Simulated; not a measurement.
HgO:
Space group P3₁21 (No. 152); a = b = 3.5214 Å, c = 8.6174 Å, α = β = 90.00°, γ = 120.00°

```tsv
atom	site	symmetry	x	y	z
Hg	3b	.2.	0.2460	0.2460	0.5000
O	3a	.2.	0.5348	0.5348	0.0000
```

Relaxed at zero pressure with LDA (plane waves, PAW).

**Question.** The volume is raised by 6 % and shape and atoms relax at that volume. What pressure results, and how do the axes share the change?

**Answer.** -2.2 GPa; a 2.3 %, b 2.3 %, c 1.3 %; the energy rises by 7 meV/atom.

**Question.** Give the new structure.

**Answer.** 
Space group P3₁21 (No. 152); a = b = 3.602 Å, c = 8.728 Å, α = β = 90.00°, γ = 120.00°

```csv
atom,site,symmetry,x,y,z
Hg,3b,.2.,0.2301,0.2301,0.5000
O,3a,.2.,0.5556,0.5556,0.0000
```

The phase is kept; no other phase was compared at this pressure.

Space group P3_121. The workflow started from a Materials Project entry (that database holds measured and hypothetical structures alike); the Crystallography Open Database copy checked does not list it. COD files the formula under space group No. 44, 62, so this cell is another polymorph or a model. Whether it is the stable phase at ambient conditions was not checked. Symmetry was held in the LDA relaxation; phonons on a q-mesh show no instability. A crystal of weakly bound chains computed without a dispersion correction: the cell and the soft elastic constants depend strongly on that. Spin–orbit coupling is left out wherever it is not named.

Potentials: the later of the program's two PAW sets.
